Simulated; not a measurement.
A starting guess for HfC:

```yaml
crystal:
  lattice:
    - [3.09260, 0.00000, 0.00000]
    - [-1.54630, 2.67827, 0.00000]
    - [0.00000, 0.00000, 3.01838]
  atoms:
    - { symbol: Hf, position: [0.00000, 0.00000, 0.00000] }
    - { symbol: C, position: [0.33333, 0.66667, 0.50000] }
```

### Question
What pressure does r²SCAN (plane waves, PAW) find here?

### Answer
7.9 GPa.

### Question
Cell and atoms are relaxed under the start's symmetry. What changes?

### Answer
The volume grows by 4.7 % and the energy changes by -97 meV/atom; space group P-6m2. Structure at the end of this first relaxation, on a coarse k-mesh:
```yaml
crystal:
  lattice:
    - [3.22883, 0.00000, 0.00000]
    - [-1.61441, 2.79625, 0.00000]
    - [0.00000, 0.00000, 2.89800]
  atoms:
    - { symbol: Hf, position: [0.00000, 0.00000, 0.00000] }
    - { symbol: C, position: [0.33333, 0.66667, 0.50000] }
```

The start of the workflow was typed in or built on a structure type; neither database checked (COD, Materials Project) lists it. It is not the phase usual at ambient conditions (space group No. 225). The cell was relaxed with r²SCAN under the symmetry of its start; its stability against distortions is not shown here. No spin polarisation was allowed. Spin–orbit coupling is left out wherever it is not named.

Potentials: the later of the program's two PAW sets.
